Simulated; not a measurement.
With PBE (plane waves, PAW), CaO in the zinc blende structure (F-43m) relaxes to a = 5.243 Å. Ca has 4 nearest neighbours from 2.27 Å (tetrahedral); O has 4 nearest neighbours from 2.27 Å (tetrahedral). Its formation energy from the elements is -2753 meV/atom, with no fitted shifts.

The Kohn–Sham gap is 3.28 eV (indirect). The valence maximum lies at W and the conduction minimum at Γ. Electrons at the band edge weigh 0.43 mₑ (isotropic).

The bulk modulus is 75.8 GPa.

The start of the workflow was typed in or built on a structure type; neither database checked (COD, Materials Project) lists it. It is not the phase usual at ambient conditions (space group No. 225). The cell was relaxed with PBE under the symmetry of its start; whether a distortion lowers the energy is not shown. The references are the lowest solids computed at this level, not always the standard phases (solids in place of the gases).

Potentials: the earlier of the program's two PAW sets.
